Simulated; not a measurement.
Zn4Te3S in space group P-4m2 (No. 115; Pearson symbol tP8) under volume change, DFT-r²SCAN with PAW potentials, shape and atoms relaxed at each volume.

```csv
V (Å³/atom),E − E(relaxed) (meV/atom),P (GPa),gap on the k-mesh (eV)
23.789,43.1,6.39,1.80
24.574,18.1,3.90,1.75
25.358,4.3,1.79,1.68
26.142,0.0,0.00,1.59
26.927,3.8,-1.52,1.50
27.711,___,___,___
28.495,___,___,___
```

### Question
What belongs in the gaps?

### Answer

- 28.495, E − E(relaxed) (meV/atom): 31.1
- 28.495, P (GPa): -3.91
- 28.495, gap on the k-mesh (eV): 1.30
- 27.711, E − E(relaxed) (meV/atom): 14.5
- 27.711, P (GPa): -2.82
- 27.711, gap on the k-mesh (eV): 1.40

### Question
What does a third-order Birch–Murnaghan fit give for V₀, B₀ and B′?

### Answer
V₀ = 26.14 Å³/atom, B₀ = 54.9 GPa, B′ = 4.4.

### Question
How does the gap respond to pressure near equilibrium?

### Answer
dE_g/d ln V ≈ -2.9 eV, so dE_g/dP = −(dE_g/d ln V)/B₀ ≈ 53 meV/GPa (for the gap sampled on this mesh).

The start of the workflow was typed in or built on a structure type; neither database checked (COD, Materials Project) lists it. Its standing as an ambient phase is unchecked. The r²SCAN relaxation kept the symmetry of its start; whether a distortion lowers the energy is not shown. Scalar-relativistic: spin–orbit coupling is off unless named, which matters more the heavier the elements.

Potentials: the earlier of the program's two PAW sets. The files were generated under PBE; for other functionals the program regenerates the frozen cores, and for LDA and PBEsol the local potential too.
